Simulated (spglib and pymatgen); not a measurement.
TiN: cubic, a = 4.2412 Å, b = 4.2412 Å, c = 4.2412 Å, α = 90.00°, β = 90.00°, γ = 90.00°.

Question: Compute d for (2 -1 0) and (3 3 -1) and their interplanar angle.

Answer: d(2 -1 0) = 1.897 Å, d(3 3 -1) = 0.973 Å, angle between normals 72.1°; both lie in the zone [129].

Question: Compute d for (203) and (3 -1 2) and their interplanar angle.

Answer: d(203) = 1.176 Å, d(3 -1 2) = 1.134 Å, angle between normals 27.2°; both lie in the zone [3 5 -2].

Question: Give the spacings of the planes (-1 0 3) and (302) and the angle between them.

Answer: d(-1 0 3) = 1.341 Å, d(302) = 1.176 Å, angle between normals 74.7°; both lie in the zone [010].

Coordinates from mp-492 of the Materials Project (computed, not measured). Analysis: spglib and pymatgen, 0.01 Å.
